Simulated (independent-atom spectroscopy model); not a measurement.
## X-ray reflectivity of Al₂O₃ / C / Nb / In / GaN

Simulated: specular X-ray reflectivity by Parratt recursion with Névot-Croce roughness and Henke factors; no beam divergence or background; θ is the grazing angle of incidence, not 2θ. Photon energy 6930.3 eV; layers from the top.

| layer | density (g/cm³) | thickness (nm) | roughness of its top (nm) |
| --- | --- | --- | --- |
| Al₂O₃ | 3.79 | 3.87 | 0.9 |
| C | 1.99 | 4.32 | 0.67 |
| Nb | 8.04 | 14.1 | 0.15 |
| In | 6.68 | 9.21 | 0.85 |
| GaN | 6.15 | substrate | 0.41 |

```csv
θ (°),log₁₀ R
0.09,0.00
0.13,-0.01
0.17,-0.01
0.21,-0.01
0.25,-0.02
0.29,-0.03
0.33,-0.06
0.37,-0.12
0.41,-0.29
0.45,-0.54
0.49,-0.79
0.53,-1.06
0.57,-1.25
0.61,-1.35
0.65,-1.36
0.69,-1.39
0.73,-1.53
0.77,-1.83
0.81,-2.18
0.85,-2.32
0.89,-2.40
0.93,-2.62
0.97,-2.94
1.01,-3.21
1.05,-3.27
1.09,-3.21
1.13,-3.19
1.17,-3.28
1.21,-3.32
1.25,-3.21
1.29,-3.10
1.33,-3.13
1.37,-3.28
1.41,-3.50
1.45,-3.66
1.49,-3.70
1.53,-3.71
1.57,-3.76
1.61,-3.81
1.65,-3.78
1.69,-3.70
1.73,-3.66
1.77,-3.70
1.81,-3.81
1.85,-3.90
1.89,-3.89
1.93,-3.87
1.97,-3.91
2.01,-4.03
2.05,-4.15
2.09,-4.21
2.13,-4.23
2.17,-4.28
2.21,-4.37
2.25,-4.47
2.29,-4.50
2.33,-4.46
2.37,-4.43
2.41,-4.45
2.45,-4.53
```

The reflectivity stays below one half from 0.45° on. Away from its ends the grid shows 5 minima deeper than 0.02 in log₁₀ R, and log₁₀ R is -4.5 at 2.45°.
